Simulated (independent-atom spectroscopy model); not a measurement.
X-ray reflectivity of CuO / Si

Simulated: specular X-ray reflectivity by Parratt recursion with Névot-Croce roughness and Henke factors; no beam divergence or background; θ is the grazing angle of incidence, not 2θ. Photon energy 17479.3 eV; layers from the top.

| layer | density (g/cm³) | thickness (nm) | roughness of its top (nm) |
| --- | --- | --- | --- |
| CuO | 6.19 | 2.44 | 0.59 |
| Si | 2.33 | substrate | 0.81 |

(θ (°), log₁₀ R): (0.100, -0.04), (0.150, -1.03), (0.200, -1.42), (0.250, -1.74), (0.300, -2.03), (0.350, -2.30), (0.400, -2.58), (0.450, -2.87), (0.500, -3.17), (0.550, -3.48), (0.600, -3.81), (0.650, -4.15), (0.700, -4.49), (0.750, -4.81), (0.800, -5.09), (0.850, -5.31), (0.900, -5.49), (0.950, -5.66), (1.000, -5.84), (1.050, -6.02), (1.100, -6.23), (1.150, -6.45), (1.200, -6.69), (1.250, -6.94), (1.300, -7.21), (1.350, -7.48), (1.400, -7.75), (1.450, -8.03), (1.500, -8.31), (1.550, -8.59), (1.600, -8.88)

The reflectivity stays below one half from 0.15° on. Away from its ends the grid shows no minima deeper than 0.02 in log₁₀ R, and log₁₀ R is -8.9 at 1.6°.
